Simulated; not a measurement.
Input:

Input:
```yaml
crystal:
  lattice:
    - [0.0, 2.1442962381, 2.1442962381]
    - [2.1442962381, 0.0, 2.1442962381]
    - [2.1442962381, 2.1442962381, 0.0]
  atoms:
    - { symbol: P, position: [0.0, 0.0, 0.0] }
    - { symbol: B, position: [0.5, 0.5, 0.5] }
kpoints:
  mp_grid: { grid: [16, 16, 16] }
  band_path:
    path:
      - [[0.0, 0.0, 0.0], [0.5, 0.0, 0.5], [0.625, 0.25, 0.625]]  # Γ-X-U
      - [[0.375, 0.375, 0.75], [0.0, 0.0, 0.0], [0.5, 0.5, 0.5], [0.5, 0.25, 0.75], [0.5, 0.0, 0.5]]  # K-Γ-L-W-X
    npoints: 18
basis: { xc_grid: 2 }
hamiltonian:
  xc: pbesol
  pseudopotentials: { paw: { folder: ./paw }, kind: paw }
scf:
  n_extra_bands: 8
  convergence: { dr2_threshold: 0.0000000001 }
  occupations: { method: gaussian, width: 0.05 }
checkpoint: { write: metal.run }
output:
  forces: true
  stress: true
  eigenvalues: true
  cutoff_correction: 700 eV
  dos:
    e_range: [-15.0, 12.0]
    de: 0.05
    nscf_kmesh: { grid: [25, 25, 25] }
    projected: { site_lists: { cell: [B, P] } }
```

Output (shortened):

```
Pseudopotential: P, paw, valence charge 5
Pseudopotential: B, paw, valence charge 3
Functional definition: PBEsol
Crystal: 2 atoms, lattice volume = 19.719 Å³
Basis set: ecut = 420 eV, 387 PW (Γ), exchange–correlation on 48×48×48 points (8 copies of the dense FFT grid, shifted against one another)
Bands: 12, of which v1, the nominal top of the filled ones, is band 4 counted from 1 (3 counted from 0)
Symmetry: 48 space group operations
Space group: Fm-3m (ITA 225), of the structure as read, at distance tolerance 2.7e-5 Å
k-points: 145 of 4096
SCF iter   1: F=—  HF=-891.847524 eV  |F-HF|=—  |Δ(HF+E_count)|=         —  Δρ=5.61e-2  dr2=7.31e-1  ethr=3.10e-3  ⟨swp⟩=5.8  Hψ=11801  notcnv=0  defer=34
preconditioner: auto → none
SCF iter   2: F=—  HF=-891.668197 eV  |F-HF|=—  |Δ(HF+E_count)|=   1.79e-1  Δρ=2.55e-2  dr2=1.49e-1  ethr=3.10e-3  ⟨swp⟩=2.0  Hψ=3604  notcnv=0  defer=262
SCF iter   3: F=—  HF=-891.623947 eV  |F-HF|=—  |Δ(HF+E_count)|=   4.43e-2  Δρ=1.34e-3  dr2=1.97e-4  ethr=1.86e-3  ⟨swp⟩=2.6  Hψ=2525  notcnv=0  defer=274
SCF iter   4: F=—  HF=-891.624085 eV  |F-HF|=—  |Δ(HF+E_count)|=   1.38e-4  Δρ=1.69e-4  dr2=5.36e-6  ethr=2.46e-6  ⟨swp⟩=2.6  Hψ=2071  notcnv=0  defer=274
SCF iter   5: F=—  HF=-891.624083 eV  |F-HF|=—  |Δ(HF+E_count)|=   2.03e-6  Δρ=3.32e-5  dr2=7.47e-8  ethr=6.70e-8  ⟨swp⟩=2.1  Hψ=2046  notcnv=0  defer=274
SCF iter   6: F=—  HF=-891.624083 eV  |F-HF|=—  |Δ(HF+E_count)|=   1.53e-7  Δρ=1.80e-6  dr2=3.09e-10  ethr=9.34e-10  ⟨swp⟩=2.0  Hψ=2242  notcnv=0  defer=274
SCF iter   7: F=-891.624083 eV  HF=-891.624083 eV  |F-HF|=4.55e-13  |Δ(HF+E_count)|=  7.62e-11  Δρ=9.91e-8  dr2=1.44e-12  ethr=1.25e-12  ⟨swp⟩=9.5  Hψ=7755  notcnv=0
SCF 1 converged in 7 iterations: F = -891.624083 eV  dr2 = 1.44e-12
NSCF: frozen V_eff on 110 k-points
NSCF: frozen V_eff on 455 k-points
SCF converged after 7 iterations
Free energy (F): -891.624083 eV
Harris-Foulkes:  -891.624083 eV  (|F-HF|=4.55e-13)
Internal energy: -891.623404 eV  (E = F + TS)
E sigma→0 (E₀):  -891.623743 eV
Entropy (-TS):   -0.000679 eV (-0.339 meV/atom)
Estimated correction to a cutoff of 700 eV: -0.001176 eV
Fermi energy:    12.119543 eV
--- Per-component energies (eV) ---
  E_band       = 42.367331
  E_kinetic    = 118.755649
  E_local      = -15.459959  (includes V_loc(G=0)·N_el)
  E_nonlocal   = 40.704132
  E_hartree    = 4.765210
  E_xc         = -105.960619
  E_vxc        = -101.202561  (∫ρ·V_xc dr)
  E_paw        = -617.899183  (= ΣΔE_a)
  E_vpaw       = -9.960356  (= ΣTr[D̂ρ^β])
  E_aug_tail   = 0.000004  (compensation charges beyond the density's cutoff)
  E_ewald      = -316.589445
  E_core_change = 0.060807  (= ΣΔE_core)
  E_smearing   = -0.000679  (= −TS)
  E_closure    =  0.000000  (closes the sum)
  Σ components = -891.624083   (vs F -891.624083, Δ=0.00e0)
  [band-id]    e_kinetic+e_local+e_nonlocal+2·e_hartree+e_vxc+e_vpaw+e_augmentation_tail = 42.367328   (vs E_band 42.367331, Δ=-2.08e-6)
--- Forces (eV/Å), atoms counted from 1 ---
  atom   1  P      0.00000000     0.00000000     0.00000000
  atom   2  B      0.00000000     0.00000000     0.00000000
  max |Σ_I F_I| component: 0.0 eV/Å
--- Stress (GPa, compression-positive) ---
        0.008353       0.000000       0.000000
        0.000000       0.008353       0.000000
        0.000000       0.000000       0.008353
  P = ⅓ Tr σ = 0.0084 GPa (0.084 kbar)
--- Band table (eV; the first three rows and the last of 145) ---
  k-point 0: bands = ["-5.0386", "12.1489", "12.1489", "12.1489", "19.0393", "19.9058", "19.9058", "19.9058", "20.8898", "20.8898", "20.8898", "23.9484"]
  k-point 1: bands = ["-4.9541", "11.5905", "12.1193", "12.1193", "19.1243", "20.0382", "20.1042", "20.1042", "20.1520", "20.1520", "20.8494", "24.8234"]
  k-point 2: bands = ["-4.7009", "10.2440", "12.0493", "12.0493", "18.8533", "18.8533", "18.8798", "20.4508", "20.6794", "20.6794", "21.0640", "26.5266"]
  k-point 144: bands = ["2.2082", "4.5875", "4.5875", "4.6101", "15.7554", "16.9057", "21.3526", "21.3526", "25.5540", "25.5540", "31.3728", "34.1884"]
```

Cost: around 8 core-seconds (rough) on shared cores.

The start of the workflow was typed in or built on a structure type; neither database checked (COD, Materials Project) lists it. It is not the phase usual at ambient conditions (space group No. 216). The cell was relaxed with PBEsol under the symmetry of its start; of distortions, only those at the zone centre were tested. Its formation energy is positive at this level, so the cell may be metastable or incomplete.

Potentials: the earlier of the program's two PAW sets. The files were generated under PBE; for other functionals the program regenerates the frozen cores, and for LDA and PBEsol the local potential too.

The program is a plane-wave DFT code.
